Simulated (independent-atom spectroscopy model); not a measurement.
Computed as the mass-weighted sum of elemental attenuation coefficients from the Elam tables. Densities come from database cells, mostly DFT-relaxed, and some compounds are hypothetical. Photon energy 80 keV.

Problem. Which material comes closest to a target of 0.79 for μ/ρ (cm²/g)?
A. CsI₄ (4.332 g/cm³)
B. Rb₂TlAgCl₆ (3.817 g/cm³)
C. CsMo₆Se₇ (5.997 g/cm³)
D. Sc₃NiC₄ (4.491 g/cm³)
E. NaPrSe₂ (4.809 g/cm³)
F. AsO₂ (4.294 g/cm³)

Solution. F. The values are Sc₃NiC₄ 0.4189; AsO₂ 0.7719; Rb₂TlAgCl₆ 1.516; CsMo₆Se₇ 1.778; NaPrSe₂ 2.589; CsI₄ 3.578.
